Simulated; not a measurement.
**Relaxing YGa**

Method: DFT PBEsol, scalar-relativistic, plane waves, PAW. (420 eV cutoff, 8×4×10 k-mesh, Gaussian smearing of 0.10 eV, no spin polarisation)

What was changed: uniaxial strain along a, with b, c and atoms relaxed: +2.0 %.

Command:

```bash
dft run input.yaml --threads 1 --pin off --max-ram 2560MiB --backend cpu --events-out ev --progress --plain --runs-dir out
```

Input:

```yaml
crystal:
  lattice:
    - [4.3644131866, 0.0, 0.0]
    - [0.0, 10.7350657523, 0.0]
    - [0.0, 0.0, 3.993719037]
  atoms:
    - { symbol: "Y", position: [0.0, 0.1399633473, 0.25] }
    - { symbol: "Y", position: [0.5, 0.3600366527, 0.75] }
    - { symbol: "Y", position: [0.5, 0.6399633473, 0.25] }
    - { symbol: "Y", position: [0.0, 0.8600366527, 0.75] }
    - { symbol: Ga, position: [0.0, 0.4244829545, 0.25] }
    - { symbol: Ga, position: [0.5, 0.0755170455, 0.75] }
    - { symbol: Ga, position: [0.5, 0.9244829545, 0.25] }
    - { symbol: Ga, position: [0.0, 0.5755170455, 0.75] }
basis:
  ecutwfc: 420
kpoints:
  mp_grid: { grid: [8, 4, 10] }
hamiltonian:
  xc: pbesol
scf:
  occupations: { method: gaussian, width: 0.1 }
output:
  forces: true
  stress: true
  eigenvalues: true
relax:
  adjacent_minimum: "off"
  f_tol: 0.008
  max_steps: 40
  cell: { stress_tol: 0.015, fix: [a, angles] }
```

F is the free energy. Steps run on the plane waves of an earlier cell, but the last one, and at times one on the way, on a freshly chosen basis, so a repeated geometry can differ a little in energy. The held parts of the cell keep their stress, so P needn't end at zero.

Steps:

```tsv
step	F − F(1) (eV)	largest force component (eV/Å)	V (Å³/atom)	P (GPa)
1	0.0000	0.059	23.389	-0.69
2	-0.0023	0.049	23.286	-0.32
3	-0.0031	0.006	23.335	-0.52
4	-0.0031	0.006	23.335	-0.51
```

Relaxed structure:

```cif
data_structure
_symmetry_space_group_name_H-M 'P 1'
_symmetry_Int_Tables_number 1
_cell_length_a 4.3644
_cell_length_b 10.7586
_cell_length_c 3.9757
_cell_angle_alpha 90.000
_cell_angle_beta 90.000
_cell_angle_gamma 90.000
_cell_volume 186.68
loop_
_atom_site_label
_atom_site_type_symbol
_atom_site_fract_x
_atom_site_fract_y
_atom_site_fract_z
_atom_site_occupancy
Y1 Y 0.00000 0.13924 0.25000 1
Y2 Y 0.50000 0.36076 0.75000 1
Y3 Y 0.50000 0.63924 0.25000 1
Y4 Y 0.00000 0.86076 0.75000 1
Ga1 Ga 0.00000 0.42354 0.25000 1
Ga2 Ga 0.50000 0.07646 0.75000 1
Ga3 Ga 0.50000 0.92354 0.25000 1
Ga4 Ga 0.00000 0.57646 0.75000 1
```

Symmetry: Cmcm, No. 63, orthorhombic system. Conventional cell: a = 4.364 Å, b = 10.759 Å, c = 3.976 Å, α = 90.00°, β = 90.00°, γ = 90.00°. Y (site symmetry m2m) is surrounded by 7 Ga at 3.03 to 3.19 Å. Around Ga (site symmetry m2m) lie 2 Ga at 2.58 Å.

The run converged. The run took 4.5 min on 1 thread of Arm Neoverse V1, with other jobs on the host, peak memory 0.89 GiB.